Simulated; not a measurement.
Cs2KScF6 in space group Fm-3m (No. 225; K on 4b, Cs on 8c, Sc on 4a, F on 24e) under volume change, the unnamed program at the r²SCAN level (PAW), atoms relaxed at each volume in a fixed cubic cell.

| V (Å³/atom) | E − E(relaxed) (meV/atom) | P (GPa) | gap on the k-mesh (eV) |
|---|---|---|---|
| 17.576 | 22.8 | 4.67 | 8.13 |
| 18.155 | 9.4 | 2.80 | 8.04 |
| 18.735 | 2.2 | 1.26 | 7.97 |
| 19.314 | 0.0 | 0.00 | 7.90 |
| 19.894 | 1.9 | -1.03 | 7.76 |
| 20.473 | 7.2 | -1.87 | 7.58 |
| 21.053 | 15.3 | -2.54 | 7.40 |

What does a third-order Birch–Murnaghan fit give for V₀, B₀ and B′?

V₀ = 19.31 Å³/atom, B₀ = 37.8 GPa, B′ = 5.7.

Judging by the table, does one pressure coefficient describe the gap on both sides of equilibrium?

No. Compression to 1.26 GPa raises the gap only from 7.90 to 7.97 eV, while expansion to -1.03 GPa lowers it to 7.76 eV. The slope changes near the relaxed volume, so a single straight line through both sides would overstate the response to applied pressure (for the gap sampled on this mesh).

The workflow started from a Materials Project entry (that database holds measured and hypothetical structures alike); the Crystallography Open Database copy checked does not list it. Whether it is the stable phase at ambient conditions was not checked. The cell was relaxed with r²SCAN under the symmetry of its start; whether a distortion lowers the energy is not shown. The run is not spin-polarised. Spin–orbit coupling is left out wherever it is not named.

Potentials: the later of the program's two PAW sets.
